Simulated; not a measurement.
Input, command and steps of a relaxation.

```yaml
crystal:
  lattice:
    - [6.2063551678, 0.0, 0.0]
    - [-3.1031775839, 5.3748612402, 0.0]
    - [0.0, 0.0, 5.597487]
  atoms:
    - { symbol: "Y", position: [0.676436, 0.0, 0.5] }
    - { symbol: "Y", position: [0.323564, 0.323564, 0.5] }
    - { symbol: "Y", position: [0.0, 0.676436, 0.5] }
    - { symbol: "Y", position: [0.66666667, 0.33333333, 0.0] }
    - { symbol: "Y", position: [0.33333333, 0.66666667, 0.0] }
    - { symbol: Mg, position: [0.0, 0.0, 0.0] }
basis:
  ecutwfc: 420
kpoints:
  mp_grid: { grid: [9, 9, 6] }
hamiltonian:
  xc: pbe
scf:
  occupations: { method: gaussian, width: 0.1 }
output:
  forces: true
  stress: true
  eigenvalues: true
  write_density: true
  write_potential: true
  elf: true
  volumetric_format: npy
relax:
  adjacent_minimum: "off"
  f_tol: 0.005
  max_steps: 80
  cell: { stress_tol: 0.05 }
```

```bash
dft run input.yaml --threads 1 --pin off --max-ram 2560MiB --backend cpu --events-out ev --progress --plain --runs-dir out
```

All numbers below come from an electronic-structure code, DFT PBE, scalar-relativistic, plane waves, PAW.

Of 3 frames 3 are shown, positions in Å and forces in eV/Å; the SCF threshold varies from step to step. Steps run on the plane waves of an earlier cell, with a Pulay correction in the pressure. The basis is chosen afresh for the last frame, the zero of the energies, and at times for earlier ones too; energy and pressure step there, also at an unchanged geometry.

```xyz
6
Lattice="6.2064 0.0000 0.0000 -3.1032 5.3749 0.0000 0.0000 0.0000 5.5975" Properties=species:S:1:pos:R:3:forces:R:3 pbc="T T T" step=1 free_energy_over_end_meV_per_atom=0.18 pressure_GPa=-0.09
Y     4.1982    0.0000    2.7987    0.0226    0.0000    0.0000
Y     1.0041    1.7391    2.7987   -0.0113   -0.0196    0.0000
Y    -2.0991    3.6357    2.7987   -0.0113    0.0196    0.0000
Y     3.1032    1.7916    0.0000    0.0000    0.0000    0.0000
Y     0.0000    3.5832    0.0000    0.0000    0.0000    0.0000
Mg    0.0000    0.0000    0.0000    0.0000    0.0000    0.0000
6
Lattice="6.1912 0.0000 0.0000 -3.0956 5.3617 0.0000 0.0000 0.0000 5.6109" Properties=species:S:1:pos:R:3:forces:R:3 pbc="T T T" step=2 free_energy_over_end_meV_per_atom=0.00 pressure_GPa=-0.01
Y     4.1931    0.0000    2.8055   -0.0038    0.0000    0.0000
Y     0.9990    1.7304    2.8055    0.0019    0.0033    0.0000
Y    -2.0966    3.6313    2.8055    0.0019   -0.0033    0.0000
Y     3.0956    1.7872    0.0000    0.0000    0.0000    0.0000
Y     0.0000    3.5745    0.0000    0.0000    0.0000    0.0000
Mg    0.0000    0.0000    0.0000    0.0000    0.0000    0.0000
6
Lattice="6.1912 0.0000 0.0000 -3.0956 5.3617 0.0000 0.0000 0.0000 5.6109" Properties=species:S:1:pos:R:3:forces:R:3 pbc="T T T" step=3 free_energy_over_end_meV_per_atom=0.00 pressure_GPa=-0.01
Y     4.1931    0.0000    2.8055   -0.0039    0.0000    0.0000
Y     0.9990    1.7304    2.8055    0.0019    0.0033    0.0000
Y    -2.0966    3.6313    2.8055    0.0019   -0.0033    0.0000
Y     3.0956    1.7872    0.0000    0.0000    0.0000    0.0000
Y     0.0000    3.5745    0.0000    0.0000    0.0000    0.0000
Mg    0.0000    0.0000    0.0000    0.0000    0.0000    0.0000
```

Time: 92 s on 1 thread of Arm Neoverse V1, on a shared host, peak memory 0.55 GiB.